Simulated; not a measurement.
Monolayer VAs4Si2 (MA2Z4 (prismatic core, outer Z over the empty site)-type, P-6m2 in the vacuum cell, 7 atoms) under equal strain ε along x and y, atoms relaxed, plane-wave PAW PBE. Strained cells keep size and symmetry, so buckling is not allowed; words on stability below refer to the unstrained layer.

```csv
ε (%),tension xx (N/m)
-4,-9.86
-2,-4.65
0,0.00
2,4.02
4,?
```

**Question.** Fit the shown tensions and predict the withheld one.

**Answer.** A parabola gives σ = -0.01 + 216.6ε + (-744)ε² N/m, whose slope estimates C11 + C12. At ε = 0.04 that is 7.46 N/m. The run itself gave 7.44 N/m.

The layer was typed in or built on a layer type; whether it exists free-standing was not checked. The PBE relaxation kept the symmetry of its start; its stability against distortions is not shown here. The final state is ferromagnetic, chosen from 2 collinear starts compared on coarse meshes (ties went to the first, and starts can fall back to one state), not a proven ground state.

Potentials: the earlier of the program's two PAW sets.
